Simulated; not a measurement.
**Computed properties of Al**

Al:
Space group Pm-3m (No. 221); a = b = c = 2.701 Å, α = β = γ = 90.00°

```json
[
 {"atom": "Al", "site": "1a", "symmetry": "m-3m", "x": "0.0000", "y": "0.0000", "z": "0.0000"}
]
```

Space group Pm-3m (No. 221), simple cubic; conventional cell a = b = c = 2.7010 Å, α = β = γ = 90.00°.

Method: plane-wave PAW PBEsol. Structure relaxed to zero pressure with the same functional. Other levels are named where they apply.

Cell and energy:

```yaml
volume_per_atom: 19.71 Å³
density: 2.27 g/cm³
```

Electronic structure:

```yaml
electronic_character: metallic (no gap)
Density of states at the Fermi level: 0.50 states/eV per atom (mean over ±0.08 eV)
```

Mechanics:

```yaml
Bulk modulus (Birch–Murnaghan fit): 61.2 GPa
Pressure derivative B′: 4.2
Elastic constants (relaxed ions, GPa): C11 = 153, C12 = 15.2, C44 = -21.0
mechanical_stability: unstable (C has a negative eigenvalue)
```

The start of the workflow was typed in or built on a structure type; neither database checked (COD, Materials Project) lists it. It is not the phase usual at ambient conditions (space group No. 225). The cell was relaxed with PBEsol under the symmetry of its start. As this level gives no gap, shear constants depend on the k-mesh and smearing (Fermi–Dirac, 0.1 eV here).

Potentials: the earlier of the program's two PAW sets. The files were generated under PBE; for other functionals the program regenerates the frozen cores, and for LDA and PBEsol the local potential too.
